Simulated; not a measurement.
A scan (energy over volume and axial ratio; atoms clamped) gave these values. Computed with PBEsol (plane waves to 420 eV, PAW, scalar-relativistic).

The modulus against c/a change at fixed volume, (3/4V)·∂²E/∂(ln c/a)² (fit, atoms clamped) is 69 GPa, an upper bound as the atoms could relax.

Of these crystals, all scanned alike, which one is it?
A) ZrO₂ (tetragonal-ZrO2 type, space group P4_2/nmc)
B) ScCuS₂ (space group P3m1)
C) MgTe (wurtzite)
D) WC (WC type, space group P-6m2)

B, ScCuS₂ (space group P3m1). The others have, for the modulus against c/a change at fixed volume, (3/4V)·∂²E/∂(ln c/a)²: WC 368 GPa, MgTe 32 GPa, ZrO2 172 GPa

All were relaxed with their symmetry unable to fall. ScCuS2 is run without spin polarisation. Spin-orbit coupling is left out. This is a high-temperature form of ZrO2. WC is run without spin polarisation. ZrO2 is run without spin polarisation. As the atoms are clamped, bonds stretch with the cell, which overstates energies and stresses.

(A scan under strain: stresses follow from slopes of the energy per volume, elastic moduli from its curvatures.)
